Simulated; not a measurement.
VSe$_{2}$:
```yaml
crystal:
  lattice:
    - [3.34442, 0.00000, 0.00000]
    - [-1.67221, 2.89636, 0.00000]
    - [0.00000, 0.00000, 7.08306]
  atoms:
    - { symbol: Se, position: [0.33333, 0.66667, 0.22248], spin: -0.1 }
    - { symbol: Se, position: [0.66667, 0.33333, 0.77752], spin: -0.1 }
    - { symbol: V, position: [0.00000, 0.00000, 0.00000], spin: 0.7 }
```

Relaxed with PBE in a plane-wave PAW code. Indices refer to the conventional cell of P-3m1, a = b = 3.344 Å, c = 7.083 Å, α = β = 90.00°, γ = 120.00°.

Task: Simulate the powder diffraction pattern (Co Kα, λ = 1.79026 Å; lines above 1 %) up to 2θ = 90°.

Result: Simulated powder pattern, Co Kα, λ = 1.79026 Å (kinematic, ideal powder, no thermal factors, no anomalous dispersion; the 30 strongest lines at most, above 1 %, up to 2θ = 90°):

| 2θ (°) | d (Å) | I/Imax (%) | hkl |
|---|---|---|---|
| 14.52 | 7.083 | 61 | (0001) |
| 29.28 | 3.542 | 18 | (0002) |
| 36.00 | 2.896 | 2.6 | (1 0 -1 0) |
| 39.01 | 2.681 | 100 | (0 1 -1 1)+(1 0 -1 1) |
| 47.06 | 2.242 | 53 | (0 1 -1 2)+(1 0 -1 2) |
| 58.57 | 1.830 | 34 | (1 0 -1 3)+(0 1 -1 3) |
| 60.73 | 1.771 | 6.8 | (0004) |
| 64.73 | 1.672 | 25 | (1 1 -2 0) |
| 66.74 | 1.627 | 6.0 | (1 1 -2 1) |
| 72.59 | 1.512 | 8.9 | (1 1 -2 2) |
| 72.67 | 1.511 | 6.7 | (0 1 -1 4)+(1 0 -1 4) |
| 78.23 | 1.419 | 14 | (2 0 -2 1)+(0 2 -2 1) |
| 78.38 | 1.417 | 3.2 | (0005) |
| 83.79 | 1.340 | 9.9 | (2 0 -2 2)+(0 2 -2 2) |
| 89.40 | 1.273 | 4.3 | (1 0 -1 5)+(0 1 -1 5) |

The workflow started from an entry of the Crystallography Open Database (COD). Whether it is the stable phase at ambient conditions was not checked. The PBE relaxation kept the symmetry of its start; whether a distortion lowers the energy is not shown. Spin order of the final state: ferromagnetic, chosen from 5 collinear starts compared on coarse meshes (ties went to the first, and starts can fall back to one state), not a proven ground state. No Hubbard U is applied. A crystal of weakly bound layers computed without a dispersion correction: the cell and the soft elastic constants depend strongly on that. Point labels and valley counts follow the cell and symmetry of the run, lower than the named group.

Potentials: the later of the program's two PAW sets.
